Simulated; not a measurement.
A relaxed structure of ZnAu is spoiled in several ways and relaxed again each time (noise and exchanges are one random draw each; squeezed and stretched starts keep its symmetry, which their runs cannot lower; pressure is positive under compression). Method: PBE (plane waves to 420 eV, PAW, scalar-relativistic).

```cif
data_AuZn
_chemical_formula_sum 'Zn1 Au1'
_space_group_name_H-M_alt 'Pm-3m'
_space_group_IT_number 221
_space_group_name_Hall '-P 4 2 3'
_cell_length_a 3.18677
_cell_length_b 3.18677
_cell_length_c 3.18677
_cell_angle_alpha 90.000
_cell_angle_beta 90.000
_cell_angle_gamma 90.000
loop_
_atom_site_label
_atom_site_type_symbol
_atom_site_symmetry_multiplicity
_atom_site_Wyckoff_symbol
_atom_site_fract_x
_atom_site_fract_y
_atom_site_fract_z
_atom_site_occupancy
Zn1 Zn 1 b 0.50000 0.50000 0.50000 1
Au1 Au 1 a 0.00000 0.00000 0.00000 1
```

| change | first pressure (GPa) | largest first force (eV/Å) | released (eV/atom) | moves | outcome | final group | E − E(parent) (eV/atom) |
|---|---|---|---|---|---|---|---|
| with one Zn and one Au atom exchanged in a cell of 4 atoms | 3.9 | 1.67 | 0.12 | 27 | trapped higher | P4/nmm | +0.04 |
| squeezed uniformly to 80 % of its volume | ? | 0.00 | ? | 9 | ? | ? | ? |

Question: Complete the blanks.

Answer: 
- squeezed uniformly to 80 % of its volume, first pressure (GPa): 47.6
- squeezed uniformly to 80 % of its volume, released (eV/atom): 0.38
- squeezed uniformly to 80 % of its volume, outcome: returns to the parent
- squeezed uniformly to 80 % of its volume, final group: Pm-3m
- squeezed uniformly to 80 % of its volume, E − E(parent) (eV/atom): 0.00

First-step values come from each run's starting, coarser k-mesh (5×10×10, 11×11×11). The runs use different k-meshes, so differences are rounded accordingly. No spin polarisation in the result.
